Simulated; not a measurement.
Ti2HC:
```yaml
crystal:
  lattice:
    - [1.54672, 0.89300, 4.79277]
    - [-1.54672, 0.89300, 4.79277]
    - [0.00000, -1.78600, 4.79277]
  atoms:
    - { symbol: Ti, position: [0.75629, 0.75629, 0.75629] }
    - { symbol: Ti, position: [0.24371, 0.24371, 0.24371] }
    - { symbol: H, position: [0.00000, 0.00000, 0.00000] }
    - { symbol: C, position: [0.50000, 0.50000, 0.50000] }
```

Relaxed with r²SCAN. Special points in fractions of this cell's reciprocal vectors: Γ (0.000, 0.000, 0.000); T (0.500, 0.500, 0.500); H2 (0.810, 0.190, 0.500); H0 (0.500, -0.190, 0.190); L (0.500, 0.000, 0.000); S0 (0.345, -0.345, 0.000); S2 (0.655, 0.000, 0.345); F (0.500, 0.000, 0.500).

Question: List the band energies nearest the Fermi level at these points for r²SCAN (plane waves, PAW).

Answer: In eV from the Fermi level; about four levels below and three above (degenerate sets whole), none deeper than 8.9 eV; points with the same levels are listed once.

```json
[
 {"k": "Γ", "below": "-6.60 -5.48 -3.10 -3.10", "above": "0.33 0.33 1.05"},
 {"k": "T", "below": "-8.53 -3.02 -2.93 -2.93", "above": "0.12 0.67 0.67"},
 {"k": "H2", "below": "-4.44 -4.18 -3.27 -1.05", "above": "0.08 0.85 1.78"},
 {"k": "L", "below": "-3.38 -2.87 -1.68 -0.56", "above": "1.61 2.39 2.77"},
 {"k": "S0", "below": "-4.42 -4.21 -3.26 -1.08", "above": "0.15 0.73 1.83"},
 {"k": "F", "below": "-5.56 -3.27 -3.04 -1.92", "above": "0.22 2.34 2.81"}
]
```

Space group R-3m. The workflow started from a Materials Project entry (that database holds measured and hypothetical structures alike); the Crystallography Open Database copy checked does not list it. Whether it is the stable phase at ambient conditions was not checked. Symmetry was held in the r²SCAN relaxation; its stability against distortions is not shown here. The run is not spin-polarised.

Potentials: the later of the program's two PAW sets.
